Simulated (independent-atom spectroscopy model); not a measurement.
## Ion backscattering of Ho₅BiAu₂

Material: Ho₅BiAu₂, density 11.218 g/cm³ (from a DFT-relaxed cell). Simulated ion backscattering from a thin film (Rutherford cross sections with L'Ecuyer screening, mean atomic weights, no energy loss or resonances); ideal resolution, and atoms about as light as the ion give no peak.

Conditions: 1 MeV ⁴He ions, scattering angle 165°.

```
energy (keV)  assignment  relative intensity  kinematic factor  cross section (b/sr)
         909          Ho               100.0            0.9090                  23.4
         923          Au                55.3            0.9232                  32.3
         927          Bi                30.4            0.9275                  35.6
```

Q: How do the shares of the listed intensity compare with the atomic fractions?

A: Ho: 53.9 % of the intensity, 62.5 % of the atoms; Au: 29.8 % of the intensity, 25.0 % of the atoms; Bi: 16.4 % of the intensity, 12.5 % of the atoms. The Rutherford cross section grows roughly as Z².
